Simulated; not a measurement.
Ta$_{2}$O$_{5}$ (space group Pmmm)

```yaml
crystal:
  lattice:
    - [3.67004, 0.00000, 0.00000]
    - [0.00000, 3.85904, 0.00000]
    - [0.00000, 0.00000, 6.43317]
  atoms:
    - { symbol: Ta, position: [0.50000, 0.00000, 0.50000] }
    - { symbol: Ta, position: [0.00000, 0.00000, 0.00000] }
    - { symbol: O, position: [0.50000, 0.50000, 0.50000] }
    - { symbol: O, position: [0.00000, 0.00000, 0.67925] }
    - { symbol: O, position: [0.00000, 0.00000, 0.32075] }
    - { symbol: O, position: [0.00000, 0.50000, 0.00000] }
    - { symbol: O, position: [0.50000, 0.00000, 0.00000] }
```

E(V) scan at fixed shape, V₀ the volume above. The atoms relax within the cell's symmetry.

Method: PBEsol (plane waves to 420 eV, PAW, scalar-relativistic). k mesh 9×9×5 (Γ-centred), Fermi-Dirac smearing 0.05 eV. Energies are smeared free energies. Stress and pressure are positive under compression. With the shape held, the modulus is that of even scaling; a crystal free to change shape is softer. Spin-orbit coupling is left out, though Ta is heavy. Ta2O5 is run without spin polarisation. Ta2O5 was relaxed with its symmetry unable to fall. This structure of Ta2O5 comes from the Materials Project and wasn't matched to a measured cell, so whether it has been observed is unchecked. The zero of ΔE is the relaxed starting cell.

| V (Å³/atom) | ΔE (meV/atom) |
|---|---|
| 12.235 | 39.6 |
| 12.365 | 27.0 |
| 12.495 | 17.0 |
| 12.626 | 9.4 |
| 12.756 | 4.1 |
| 12.886 | 1.0 |
| 13.016 | 0.0 |
| 13.146 | 1.0 |
| 13.276 | withheld |
| 13.406 | 8.4 |
| 13.537 | 14.7 |
| 13.667 | 22.6 |
| 13.797 | 31.9 |

Q: Fit a third-order Birch-Murnaghan form (E₀, V₀, B₀, B₀′ free) to the given rows and predict ΔE at V = 13.276.

A: Least squares on the 12 given rows: ΔE = E₀ + (9V₀B₀/16)·y²·[2 + (B₀′ − 4)y], y = (V₀/V)^(2/3) − 1, with V₀ = 13.016 Å³/atom, B₀ = 242.2 GPa (160.2 GPa = 1 eV/Å³; the term in eV is multiplied by 1000), B₀′ = 4.36, E₀ = 0.03 meV/atom; root-mean-square residual 0.02 meV/atom. At 13.276 the fit gives 3.8 meV/atom; the calculation gives 3.8 meV/atom, the same to the digits shown. For the pressure the fit gives -4.6 GPa against the computed -4.6 GPa.

(Under strain, the slope of the energy per volume gives the stress and its curvature an elastic modulus.)
